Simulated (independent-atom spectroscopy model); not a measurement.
**Angle-resolved photoemission from 1.8 nm Ir on SiO₂**

Simulated: angle-resolved photoelectron peak ratio of a uniform film on a substrate, with effective attenuation lengths from TPP-2M inelastic mean free paths (nominal band gaps) corrected for elastic scattering by the single-scattering albedo, Dirac-Hartree-Slater cross sections, magic-angle geometry in the dipole approximation. Angles are from the surface normal. Film Ir (19.86 g/cm³) on SiO₂ (2.2 g/cm³), photon energy 1486.7 eV, peaks Ir 4d5/2 (film) and O 1s (substrate).

Attenuation lengths: 1.09 nm for the film peak in the film, 0.920 nm for the substrate peak in the film and 2.59 nm in the substrate.

The ratio is R = R∞·[1 − exp(−d/(L_f cos θ))]/exp(−d/(L_s cos θ)), with L_f and L_s the first two lengths and R∞ = 2.207 the ratio of the bulk signals, which holds the third.

```csv
emission angle (°),film/substrate ratio
0,12.6
10,13.1
20,14.7
30,18.0
40,25.1
45,31.7
50,42.8
55,63.1
```
